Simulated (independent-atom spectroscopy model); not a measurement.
# X-ray reflectivity of V / WO₃ / TiSi₂ / La₂O₃ / Al₂O₃

Model calculation of the specular X-ray reflectivity by Parratt recursion with Névot-Croce roughness and Henke factors; no beam divergence or background; θ is the grazing angle of incidence, not 2θ. Photon energy 8047.8 eV; layers from the top.

```
layer  density (g/cm³)  thickness (nm)  roughness of its top (nm)
    V             5.45            11.2                        0.4
  WO₃             6.14              24                        0.5
TiSi₂             3.66            11.2                       0.23
La₂O₃             5.81            35.8                       0.39
Al₂O₃             3.95       substrate                       0.38
```

```
θ (°)  log₁₀ R
 0.06    -0.02
 0.07    -0.02
 0.08    -0.02
 0.09    -0.02
  0.1    -0.03
 0.11    -0.03
 0.12    -0.03
 0.13    -0.04
 0.14    -0.04
 0.15    -0.04
 0.16    -0.05
 0.17    -0.05
 0.18    -0.06
 0.19    -0.06
  0.2    -0.06
 0.21    -0.07
 0.22    -0.08
 0.23    -0.08
 0.24    -0.09
 0.25    -0.10
 0.26    -0.11
 0.27    -0.12
 0.28    -0.14
 0.29    -0.16
  0.3    -0.20
 0.31    -0.25
 0.32    -0.32
 0.33    -0.47
 0.34    -0.76
 0.35    -0.91
 0.36    -0.76
 0.37    -0.75
 0.38    -0.92
 0.39    -1.20
  0.4    -1.41
 0.41    -1.40
 0.42    -1.27
 0.43    -1.20
 0.44    -1.26
 0.45    -1.44
 0.46    -1.59
 0.47    -1.64
 0.48    -1.69
 0.49    -1.78
  0.5    -1.82
 0.51    -1.83
 0.52    -1.90
 0.53    -2.01
 0.54    -1.97
 0.55    -1.85
 0.56    -1.82
 0.57    -1.92
 0.58    -2.13
 0.59    -2.33
  0.6    -2.46
 0.61    -2.56
 0.62    -2.48
 0.63    -2.24
 0.64    -2.05
 0.65    -2.00
```

The reflectivity stays below one half from 0.32° on. Away from its ends the grid shows 4 minima deeper than 0.02 in log₁₀ R, and log₁₀ R is -2.0 at 0.65°.
